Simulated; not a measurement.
A bilayer cut from bulk GaSe (beta-GaS type, space group P6_3/mmc), in the bulk's stacking and in-plane cell, with 15 Å of vacuum. The upper layer (atoms 5 to 8) slides over the lower.

```
CELL_PARAMETERS angstrom
      3.70487     0.00000     0.00000
      1.85243     3.20851     0.00000
      0.00000     0.00000    27.52544
ATOMIC_POSITIONS crystal
  Se 0.33333 0.33333 0.27180
  Ga 0.66667 0.66667 0.31479
  Ga 0.66667 0.66667 0.40250
  Se 0.33333 0.33333 0.44538
  Se 0.66667 0.66667 0.55462
  Ga 0.33333 0.33333 0.59750
  Ga 0.33333 0.33333 0.68521
  Se 0.66667 0.66667 0.72820
```

In-plane vectors a = (3.705, 0.000) Å, b = (1.852, 3.209) Å, area 11.89 Å². The shift is s times the vector a (length 3.705 Å), so s = 1 restores the start. Atoms relax along the normal only. γ = [E(shift) − E(0)] / area.

Level of theory: PBEsol-D3(BJ) (plane waves to 420 eV, PAW, scalar-relativistic). k mesh 10×10×1 (Γ-centred), Fermi-Dirac smearing 0.05 eV. Energies are extrapolated to zero smearing. GaSe was relaxed with its symmetry unable to fall. The PAW data are the program's earlier set. γ is measured from zero shift.

```json
[
 {"s": "0.000", "γ (mJ/m²)": "0"},
 {"s": "0.083", "γ (mJ/m²)": "9"},
 {"s": "0.167", "γ (mJ/m²)": "31"},
 {"s": "0.250", "γ (mJ/m²)": "56"},
 {"s": "0.333", "γ (mJ/m²)": "withheld"},
 {"s": "0.417", "γ (mJ/m²)": "89"},
 {"s": "0.500", "γ (mJ/m²)": "93"},
 {"s": "0.583", "γ (mJ/m²)": "89"},
 {"s": "0.667", "γ (mJ/m²)": "withheld"},
 {"s": "0.750", "γ (mJ/m²)": "56"},
 {"s": "0.833", "γ (mJ/m²)": "31"},
 {"s": "0.917", "γ (mJ/m²)": "9"}
]
```

**Question.** Fit a Fourier form (three harmonics of 1 − cos and sin) to the given rows and predict γ at s = 0.333.

**Answer.** Least squares on the 10 given rows: γ = (46.2)·[1 − cos(2πs)] + (4.7)·[1 − cos(4πs)] + (0.4)·[1 − cos(6πs)], in mJ/m²; root-mean-square residual 0.1 mJ/m². At 0.333 the fit gives 76 mJ/m²; the calculation gives 76 mJ/m², the same to the digits shown. 

(The slope of γ gives the shear force per area between the displaced halves; near zero shift its curvature is an elastic stiffness.)
